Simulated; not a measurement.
Ga$_{2}$O$_{3}$:
```
Ga2O3
1.0
    2.50050     1.44367     4.48296
   -2.50050     1.44367     4.48296
    0.00000    -2.88733     4.48296
Ga O
4 6
Direct
  0.85572   0.85572   0.85572
  0.14428   0.14428   0.14428
  0.64428   0.64428   0.64428
  0.35572   0.35572   0.35572
  0.75000   0.44722   0.05278
  0.25000   0.55278   0.94722
  0.05278   0.75000   0.44722
  0.94722   0.25000   0.55278
  0.44722   0.05278   0.75000
  0.55278   0.94722   0.25000
```

Relaxed with PBEsol.

Question: Give the optical modes at the zone centre with their infrared activity from DFPT, PBEsol in a plane-wave PAW code.

Answer: Transverse frequencies, without the LO–TO term; a row sums one degenerate level.

| ω (cm⁻¹) | degeneracy | IR ((D/Å)²/amu) | activity | symmetry |
|---|---|---|---|---|
| 152 | 1 | 0.00 | IR-inactive | A2g |
| 208 | 1 | 0.00 | IR-inactive | A1g |
| 216 | 2 | 0.00 | IR-inactive | Eu |
| 229 | 2 | 0.00 | IR-inactive | Eg |
| 266 | 1 | 42.85 | IR | A2u |
| 280 | 2 | 0.00 | IR-inactive | Eg |
| 314 | 2 | 0.00 | IR-inactive | Eg |
| 323 | 2 | 48.40 | IR | Eu |
| 328 | 1 | 0.00 | IR-inactive | A1u |
| 416 | 2 | 0.00 | IR-inactive | Eg |
| 453 | 2 | 64.48 | IR | Eu |
| 456 | 1 | 0.00 | IR-inactive | A2g |
| 519 | 1 | 14.26 | IR | A2u |
| 543 | 2 | 2.00 | IR | Eu |
| 546 | 1 | 0.00 | IR-inactive | A1g |
| 597 | 1 | 0.00 | IR-inactive | A1u |
| 658 | 2 | 0.00 | IR-inactive | Eg |
| 671 | 1 | 0.00 | IR-inactive | A2g |

Question: How high does the top mode go among those that the LO–TO term moves?

Answer: 675 cm⁻¹ for q along x, 675 cm⁻¹ for q along y, 665 cm⁻¹ for q along z.

Space group R-3c (corundum). The PBEsol relaxation kept the symmetry of its start; phonons on a q-mesh show no instability.

Potentials: the earlier of the program's two PAW sets. The files were generated under PBE; for other functionals the program regenerates the frozen cores, and for LDA and PBEsol the local potential too.
